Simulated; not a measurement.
CuCl:
```
CuCl
1.0
    0.00000     2.67871     2.67871
    2.67871     0.00000     2.67871
    2.67871     2.67871     0.00000
Cu Cl
1 1
Direct
  0.00000   0.00000   0.00000
  0.75000   0.75000   0.75000
```

x, y and z are the axes in which the lattice vectors are written.

Task: Give the proper piezoelectric stress tensor with relaxed ions from r²SCAN (plane waves, PAW).

Result: In C/m², rows x, y, z, Voigt columns; mesh uncertainty up to 0.00.
```
 0.00   0.00   0.00  -0.45   0.00   0.00
 0.00   0.00   0.00   0.00  -0.45   0.00
 0.00   0.00   0.00   0.00   0.00  -0.45
```

The elastic tensor of the same run (GPa):

```
64.0  53.3  53.3   0.0   0.0   0.0
53.3  64.0  53.3   0.0   0.0   0.0
53.3  53.3  64.0   0.0   0.0   0.0
 0.0   0.0   0.0  13.3   0.0   0.0
 0.0   0.0   0.0   0.0  13.3   0.0
 0.0   0.0   0.0   0.0   0.0  13.3
```

Task: Convert to strain constants d = e·S.

Result: In pC/N:
```
  0.0    0.0    0.0  -33.8    0.0    0.0
  0.0    0.0    0.0    0.0  -33.8    0.0
  0.0    0.0    0.0    0.0    0.0  -33.8
```

Space group F-43m (zinc blende). The cell was relaxed with r²SCAN under the symmetry of its start; phonons on a q-mesh show no instability. No spin polarisation was allowed.

Potentials: the earlier of the program's two PAW sets.
